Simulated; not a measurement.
Relaxed ZrSe2 (CdI2 type):

```
CELL_PARAMETERS angstrom
      3.78852     0.00000     0.00000
     -1.89426     3.28095     0.00000
      0.00000     0.00000     6.18210
ATOMIC_POSITIONS crystal
  Zr 0.00000 0.00000 0.00000
  Se 0.33333 0.66667 0.25371
  Se 0.66667 0.33333 0.74629
```

These are r2SCAN+rVV10 (plane waves to 500 eV, PAW, scalar-relativistic) values and carry that method's errors. k mesh 8×8×5 (Γ-centred), Fermi-Dirac smearing 0.05 eV. ZrSe2 is run without spin polarisation. ZrSe2 was relaxed with its symmetry unable to fall.

One atom of the cell was then moved (with its periodic images), all else fixed, and the forces (eV/Å) came out as:

```tsv
atom	Fx	Fy	Fz
Zr1	2.342	0.984	-2.753
Se2	-3.179	-1.753	2.755
Se3	0.837	0.769	-0.002
```

**Question.** Which atom was moved, and by which vector (Å)?

**Answer.** Se2, by (0.38, 0.38, 0.00), 0.54 Å in all.

(A displaced cell: forces are minus the slopes of the energy, force constants its curvatures, and phonons follow from these.)
